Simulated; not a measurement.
Mo$_{2}$N in space group R-3m (No. 166; Mo on 6c, N on 3a), plane-wave PAW PBEsol, all energies at zero smearing, with the estimated change up to a 700 eV cutoff added, with one set of potentials and settings (totals compare only within such a set). Cell of 3 atoms (2 Mo, 1 N): -10174.601 eV.

```
element             reference phase  E (eV/atom)
-------  --------------------------  -----------
Mo       Im-3m, 1 atoms in the cell   -4897.5018
N         Pa-3, 8 atoms in the cell    -378.4910
```

Formation energy per atom, worked out: (-10174.601 − 2×(-4897.5018) − 1×(-378.4910))/3 = -0.369 eV/atom (-36 kJ per mol of atoms), at 0 K, without zero-point energy or fitted corrections.

The first step of the workflow began from a Materials Project structure, measured or hypothetical; the Crystallography Open Database copy checked does not list it. COD files the formula under space group No. 141, so this cell is another polymorph or a model. Its standing as an ambient phase is unchecked. Symmetry was held in the PBEsol relaxation; of distortions, only those at the zone centre were tested. No spin polarisation was allowed. The references are the lowest solids computed at this level, not always the standard phases (solids in place of the gases).

Potentials: the earlier of the program's two PAW sets. The files were generated under PBE; for other functionals the program regenerates the frozen cores, and for LDA and PBEsol the local potential too.
